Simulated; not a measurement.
## From a trial cell to the properties of RaS in the rocksalt structure

Computed with an electronic-structure code (plane waves, PAW, 600 eV cutoff): HSE06, scalar-relativistic, no spin polarisation, Γ-centred 4×4×4 mesh, 0.05 eV Gaussian smearing. The datasets are the program's generated set soft_2.

The start was a prototype's sites filled with these elements, not a measured cell.

Starting cell:

```cif
data_structure
_symmetry_space_group_name_H-M 'P 1'
_symmetry_Int_Tables_number 1
_cell_length_a 4.8598
_cell_length_b 4.8598
_cell_length_c 4.8598
_cell_angle_alpha 60.000
_cell_angle_beta 60.000
_cell_angle_gamma 60.000
_cell_volume 81.16
loop_
_atom_site_label
_atom_site_type_symbol
_atom_site_fract_x
_atom_site_fract_y
_atom_site_fract_z
_atom_site_occupancy
Ra1 Ra 0.50000 0.50000 0.50000 1
S1 S 0.00000 0.00000 0.00000 1
```

The steps in volume:

```
run  level  k-mesh        kind  V (Å³/atom)  P (GPa)  E − E(final) (meV/atom)  gap on the mesh (eV)
  1    PBE   6×6×6  fixed cell        40.58     -3.3                        –                  2.42
  2    PBE   6×6×6  fixed cell        39.69     -2.8                        –                  2.51
  3    PBE   6×6×6  fixed cell        37.71     -1.3                        –                  2.48
  4    PBE   6×6×6  fixed cell        36.35      0.0                        –                  2.44
  5  HSE06   4×4×4  fixed cell        36.35     -0.5                      0.6                  3.34
  6  HSE06   4×4×4  fixed cell        36.24     -0.3                      0.3                  3.34
  7  HSE06   4×4×4  fixed cell        35.93      0.0                      0.0                  3.32
```

The volume is at zero pressure for this level.

The final structure (symmetry read at 0.01 Å). It takes space group Fm-3m (No. 225, cubic). Conventional cell: a = 6.600 Å, b = 6.600 Å, c = 6.600 Å, α = 90.00°, β = 90.00°, γ = 90.00°. Ra (site symmetry m-3m) is surrounded by 6 S at 3.30 Å. S (site symmetry m-3m) is surrounded by 6 Ra at 3.30 Å. (Shells end 15 % past the nearest neighbour.)

At the final geometry the gap, band path included, is 3.32 eV. The equation of state gives B0 = 41 GPa and B0′ = 4.5. The runs in the table took roughly 13 core-minutes.

**Why it comes out so.**

Formal charges Ra²⁺, S²⁻ balance and leave closed shells on every ion, so a band insulator is expected, and the gap is 3.32 eV.

No spin–orbit coupling, a notable omission for heavy elements. Pressures of hybrids are less tightly converged.
